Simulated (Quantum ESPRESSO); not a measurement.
Field gradients of SrCa(HBr)2 from a PBE PAW density (pw.x of a modified build of Quantum ESPRESSO, JTH datasets) with the all-electron reconstruction of Petrilli and co-workers, 30 Ha, k-mesh 6×6×3 through Γ:

```
CELL_PARAMETERS angstrom
      3.96884     0.00000     0.00000
      0.00000     3.96884     0.00000
      0.00000     0.00000     9.07717
ATOMIC_POSITIONS crystal
  Sr 0.00000 0.50000 0.15068
  Ca 0.50000 0.00000 0.85175
  H  0.50000 0.50000 0.99218
  H  0.00000 0.00000 0.99218
  Br 0.00000 0.50000 0.70635
  Br 0.50000 0.00000 0.30685
```
The cell was made here from a computed Materials Project entry: one of 2 Ca replaced by Sr, cell and atoms relaxed (PBE without dispersion, pw.x of Quantum ESPRESSO, symmetry kept). The parent is CaHBr in P4/nmm; whether this form has been observed was not checked. The swapped cell is a model, not a known phase. Stability against distortions was not tested. The layers lie 3.6 Å apart; this gap hangs on dispersion, and neither it nor the stacking was checked against the measured crystal.

Vzz is the sum of three terms, each taken along its main axis: the smooth valence density, the ions (nucleus and frozen core) with the augmentation charges of all other spheres, and the all-electron minus smooth density in the atom's own sphere. The split hangs on the datasets.  Cores are frozen. Against all-electron runs on small test molecules, this scheme's |Vzz| missed by −5 % on Br. Sr, Ca had no test against all-electron runs.

```
site          smooth valence density  ions and other spheres  own sphere  Vzz (a.u.)
------------  ----------------------  ----------------------  ----------  ----------
Sr (atom 1)                    0.104                  -0.102         ___         ___
Ca (atom 2)                    0.103                  -0.101         ___         ___
Br1 (atom 5)                   0.018                  -0.032         ___         ___
Br2 (atom 6)                   0.035                  -0.040         ___         ___
```

Problem. What belongs in the gaps?

Solution. 
- Sr (atom 1), own sphere: 0.229
- Sr (atom 1), Vzz (a.u.): 0.230
- Ca (atom 2), own sphere: 0.163
- Ca (atom 2), Vzz (a.u.): 0.165
- Br1 (atom 5), own sphere: -0.606
- Br1 (atom 5), Vzz (a.u.): -0.621
- Br2 (atom 6), own sphere: -0.246
- Br2 (atom 6), Vzz (a.u.): -0.251
